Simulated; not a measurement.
Consider the following.

CuI:
```
CuI
1.0
    4.21882     0.00000     0.00000
   -2.10941     3.65361     0.00000
    0.00000     0.00000     9.76113
Cu I
3 3
Cartesian
  2.10941   0.00000   0.00000
 -1.05471   1.82680   3.25371
  1.05471   1.82680   6.50742
  2.10941   0.00000   4.88057
 -1.05471   1.82680   8.13428
  1.05471   1.82680   1.62686
```

This is the r²SCAN-relaxed structure.

### Question
All from the unnamed program at the r²SCAN level (PAW), unless another level is named. Estimate the Bader charges.

### Answer
Cu +0.40, I -0.40 e.

Space group P6_422. The start of the workflow was typed in or built on a structure type; neither database checked (COD, Materials Project) lists it. It is not the phase usual at ambient conditions (space group No. 216). The r²SCAN relaxation kept the symmetry of its start; whether a distortion lowers the energy is not shown. The workflow began spin-polarised and lost its moments. Scalar-relativistic: spin–orbit coupling is off unless named, which matters more the heavier the elements.

Potentials: the later of the program's two PAW sets.
